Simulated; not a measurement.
## Equation of state of germanium, beta-Sn type

These are results of DFT, r2SCAN, plane waves (500 eV) with PAW, scalar-relativistic, not measurements. The PAW files were generated under PBE, with cores re-solved for the functional.

The cell is scaled uniformly from the relaxed one, with fractional coordinates and shape fixed. Energies are extrapolated to zero smearing, pressures are those at the given smearing. Magnetic state: spin not included.

```json
{"V (Å³/atom)": "16.439", "E − E₀ (meV/atom)": "79.7", "P (GPa)": "13.12"}
{"V (Å³/atom)": "17.186", "E − E₀ (meV/atom)": "32.0", "P (GPa)": "7.68"}
{"V (Å³/atom)": "17.933", "E − E₀ (meV/atom)": "7.0", "P (GPa)": "3.37"}
{"V (Å³/atom)": "18.680", "E − E₀ (meV/atom)": "0.0", "P (GPa)": "-0.07"}
{"V (Å³/atom)": "19.428", "E − E₀ (meV/atom)": "7.4", "P (GPa)": "-2.82"}
{"V (Å³/atom)": "20.175", "E − E₀ (meV/atom)": "26.3", "P (GPa)": "-5.01"}
{"V (Å³/atom)": "20.922", "E − E₀ (meV/atom)": "54.3", "P (GPa)": "-6.75"}
```

**Question.** Fit a third-order Birch-Murnaghan equation.

**Answer.** V₀ = 18.64 Å³/atom, B₀ = 77 GPa, B₀′ = 4.7.

Cost: 7 timed runs behind this (r2SCAN equation of state; inputs of 2 atoms) took 48 to 81 s of wall time each (median 54 s), on one thread of Intel Xeon Platinum 8259CL (Skylake/Cascade Lake). The hosts were shared with other jobs. The program was a development build.
